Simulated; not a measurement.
## Structure search for KZrN

Computed with DFT PBE, scalar-relativistic, plane waves, PAW. Settings: cutoff 420 eV, Γ-centred meshes spaced at most about 0.3 Å⁻¹, and about 0.25 Å⁻¹ or finer for metals (2π included), Gaussian smearing. Spin is collinear in cells that carry moments; the others ran without spin or lost their moments.

Energies over the elements count from the elements' standard structures at the same level (N₂ as a molecule), with no fitted energy shifts.

All energies are static (0 K, no zero-point motion). The comparison covers the computed candidates alone. The k mesh leaves some 4 meV/atom of noise in the energy of each metallic cell. The magnetic state reached may not be the lowest.

Invented guesses were relaxed alike, and ends that match in structure, energy and magnetic state were merged. ΔE counts from the first row. Coordination counts N atoms around K and Zr (those within 1.25 times the shortest such distance or 1.15 times the sum of covalent radii; a plus sign parts nearer from farther groups; the shortest distance is added where it is long for a bond). The ends were matched against large subsets of the Crystallography Open Database and the Materials Project, so a missing match doesn't prove that a structure is unreported.

| # | reached from | type and space group | atoms | Å³/atom | coordination | ΔE (meV/atom) | gap on mesh (eV) | moments | in databases |
| --- | --- | --- | --- | --- | --- | --- | --- | --- | --- |
| 1 | BaHI type (P4/nmm) | P4/nmm (No. 129) | 6 | 33.7 | K 1+4 from 4.0 Å, Zr 4 | 0 | 0.00 | none | no match |
| 2 | BaSbAu type (P6_3/mmc) | P6_3/mmc (No. 194) | 6 | 25.5 | K 6 from 3.9 Å, Zr 3 | 191 | 0.00 | none | no match |
| 3 | EuAlSi type (P-6m2) | P-6m2 (No. 187) | 3 | 25.5 | K 6 from 3.9 Å, Zr 3 | 193 | 0.00 | none | no match |
| 4 | DyCoC type (P4/mmm) | P4/mmm (No. 123) | 3 | 24.6 | K 4, Zr 2 | 768 | 0.00 | none | no match |
| 5 | TbZnSi type (P-6m2) | P-6m2 (No. 187) | 3 | 17.7 | K 3, Zr 6 from 3.0 Å | 2280 | 0.00 | none | no match |
| 6 | LiGaPt type (P6_3/mmc) | P6_3/mmc (No. 194) | 6 | 17.1 | K 6, Zr 6 from 3.0 Å | 2771 | 0.00 | parallel, 0.8 μB, with smaller opposite ones on N | no match |

The lowest: Space group P4/nmm (No. 129), tetragonal, a = 4.291 Å, c = 10.980 Å. K has 1 N at 4.01 Å, 4 Zr at 4.19 Å, 4 K at 4.29 Å and 4 N at 4.41 Å; around Zr lie 4 N at 2.18 Å, 4 Zr at 3.03 Å and 4 K at 4.19 Å; N is surrounded by 4 Zr at 2.18 Å, 4 N at 3.14 Å, 1 K at 4.01 Å, 4 N at 4.29 Å and 4 K at 4.41 Å. Its energy over the elements is −0.66 eV/atom. A negative formation energy is needed for stability but isn't enough: competing phases decide. An observed structure of this formula, if there is one, may be missing.

```cif
data_structure
_symmetry_space_group_name_H-M 'P4/nmm:1'
_symmetry_Int_Tables_number 129
_cell_length_a 4.2915
_cell_length_b 4.2915
_cell_length_c 10.9803
_cell_angle_alpha 90.000
_cell_angle_beta 90.000
_cell_angle_gamma 90.000
_cell_volume 202.22
loop_
_atom_site_label
_atom_site_type_symbol
_atom_site_symmetry_multiplicity
_atom_site_Wyckoff_symbol
_atom_site_fract_x
_atom_site_fract_y
_atom_site_fract_z
_atom_site_occupancy
K1 K 2 c 0.00000 0.50000 0.32812 1
Zr1 Zr 2 a 0.00000 0.00000 0.00000 1
N1 N 2 c 0.00000 0.50000 0.96268 1
```

The second: Space group P6_3/mmc (No. 194), hexagonal, a = 3.639 Å, c = 13.335 Å. K has 6 K at 3.64 Å, 6 N at 3.94 Å and 6 Zr at 3.94 Å; Zr is surrounded by 3 N at 2.10 Å, 6 Zr at 3.64 Å and 6 K at 3.94 Å; N has 3 Zr at 2.10 Å, 6 N at 3.64 Å and 6 K at 3.94 Å. Counting N atoms around K and Zr, the first has K 1+4 from 4.0 Å, Zr 4 and the second has K 6 from 3.9 Å, Zr 3. Cells relaxed within their symmetry can be saddle points. Some candidate types were left out of the draw beforehand, so a known form may be missing.
